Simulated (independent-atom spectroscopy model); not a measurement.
## Gd₂MgIrO₆: photoelectron survey

Material: Gd₂MgIrO₆, density 8.608 g/cm³ (from a DFT-relaxed cell). Simulated without chemical shifts from Dirac-Slater cross sections, dipole angular factors and TPP-2M paths; analyser transmission is flat. The TPP-2M gap parameter is set to 0, which shortens the paths if the solid is an insulator. Listed are full shells bound by more than 14 eV, with kinetic energy above 150 eV and area above 1 % of the strongest (a doublet is listed only if both partners pass the cuts on binding and kinetic energy, and then whole if its stronger partner passes 1 %); Auger lines and the 2s levels of N, O and F are left out, and shallow levels are bands in real solids.

Conditions: photon energy 1486.7 eV, 54.7° between source and analyser.

```csv
binding energy (eV),assignment,relative intensity
20.0,Gd 5p,5.6
36.0,Gd 5s,1.9
48.0,Ir 5p3/2,3.2
49.3,Mg 2p,1.1
60.8,Ir 4f7/2,25.1
63.0,Ir 5p1/2,1.4
63.8,Ir 4f5/2,19.7
88.6,Mg 2s,1.9
95.2,Ir 5s,1.4
142.6,Gd 4d,64.3
271.0,Gd 4p3/2,22.3
286.0,Gd 4p1/2,10.0
296.3,Ir 4d5/2,30.9
311.9,Ir 4d3/2,21.1
378.6,Gd 4s,8.2
495.8,Ir 4p3/2,14.0
532.0,O 1s,42.2
577.8,Ir 4p1/2,5.0
691.1,Ir 4s,4.0
1189.6,Gd 3d5/2,100.0
1221.9,Gd 3d3/2,64.8
1303.0,Mg 1s,9.7
```
